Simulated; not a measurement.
input.yaml:

```yaml
crystal:
  lattice:
    - [0.0, 3.5058196161, 3.5058196161]
    - [3.4707614199, 0.0, 3.5058196161]
    - [3.4707614199, 3.5058196161, 0.0]
  atoms:
    - { symbol: Ra, position: [0.5, 0.5, 0.5] }
    - { symbol: Si, position: [0.0, 0.0, 0.0] }
basis:
  ecutwfc: 600
  ecutrho_ratio: 5
kpoints:
  mp_grid: { grid: [8, 8, 8] }
hamiltonian:
  xc: r2scan
scf:
  occupations: { method: gaussian, width: 0.05 }
output:
  forces: true
  stress: true
  eigenvalues: true
```

Launched as:
```sh
dft run input.yaml --threads 2 --pin off --max-ram 3072MiB --backend cpu --events-out ev --progress --plain --runs-dir out
```

The cell came from substitution into a structure type; whether the compound takes it is for experiment to say.

The output:

```
Pseudopotentials: kind: paw
Pseudopotential: Ra, paw, valence charge 20, recommended cutoff 540 eV (normal), Ra.paw
Pseudopotential: Si, paw, valence charge 4, recommended cutoff 500 eV (meta_gga), Si.paw
Crystal: 2 atoms, lattice volume = 85.317 Å³
Basis set: ecut = 600 eV, 2809 PW (Γ), exchange–correlation on 180×180×180 points (64 copies of the dense FFT grid, shifted against one another)
Bands: 16, of which v1, the nominal top of the filled ones, is band 12 counted from 1 (11 counted from 0)
Symmetry: 16 space group operations
Space group: I4/mmm (ITA 139), of the structure as read, at distance tolerance 4.4e-5 Å
k-points: 59 of 512
Initial density: superposition of atomic densities (chi_scale 0.1, normalization cell, long waves kept (reshape's long-wave potential 0.00 eV rms))
Initial wavefunctions: pseudopotential atomic-orbital guess
Functional: x = r2scan, c = r2scan; τ floored in thin density (d = 2e-4 eV/Å³)
iter 1 solved again at ethr=4.47e-4 eV; its pass at ethr=3.10e-3 eV (dr2=1.07e-1 eV) is discarded
```

SCF trace (energy estimate counted from the last row):
```
iteration  ΔE (eV)  density residual (eV)
        1    0.159                1.07e-1
        2    0.040                6.36e-2
        3    0.006                5.63e-3
        4  7.6e-04                7.22e-4
        5  4.7e-05                1.55e-5
        6  3.0e-06                2.49e-6
        7    0.000                2.70e-7
        8    0.000                3.21e-9
```

```
SCF 1 converged in 8 iterations: F = -16005.655072 eV  dr2 = 3.21e-9
SCF converged after 8 iterations
Free energy (F): -16005.655072 eV
E sigma→0 (E₀):  -16005.650868 eV
Entropy (-TS):   -0.008407 eV (-4.204 meV/atom)
Fermi energy:    6.465940 eV
--- Per-component energies (eV) ---
  E_band       = -636.717382
  E_kinetic    = 360.878796
  E_local      = -3425.019171  (includes V_loc(G=0)·N_el)
  E_nonlocal   = 507.982049
  E_hartree    = 1298.900982
  E_xc         = -635.120772
  E_vxc        = -264.861623  (∫ρ·V_xc dr)
  E_paw        = -11968.900050  (= ΣΔE_a)
  E_vpaw       = -429.044686  (= ΣTr[D̂ρ^β])
  E_aug_tail   = 0.000229  (compensation charges beyond the density's cutoff)
  E_vtau       = 15.547620  (kinetic-family band-sum trace: ∫τ·v_τ [+ j·A + Jᵃ·Aᵃ] dr)
  E_ewald      = -2144.668244
  E_core_change = 0.299517  (= ΣΔE_core)
  E_smearing   = -0.008407  (= −TS)
--- Forces (eV/Å), atoms counted from 1 ---
  atom   1  Ra     0.00000000     0.00000000     0.00000000
  atom   2  Si     0.00000000     0.00000000     0.00000000
--- Stress (GPa, compression-positive) ---
        0.223015       0.000000       0.000000
        0.000000       0.218780       0.000000
        0.000000       0.000000       0.218780
  P = ⅓ Tr σ = 0.2202 GPa (2.202 kbar)
```

In short (r²SCAN): pressure 0.2 GPa, gap on the mesh zero (metallic).

It ran for 9.4 s on 2 threads of Arm Neoverse V1 (shared host), peak memory 0.94 GiB.

Absolute energies hang on the potentials; compare differences alone.

For elements this heavy, spin–orbit coupling would shift levels and gaps; it isn't included here.
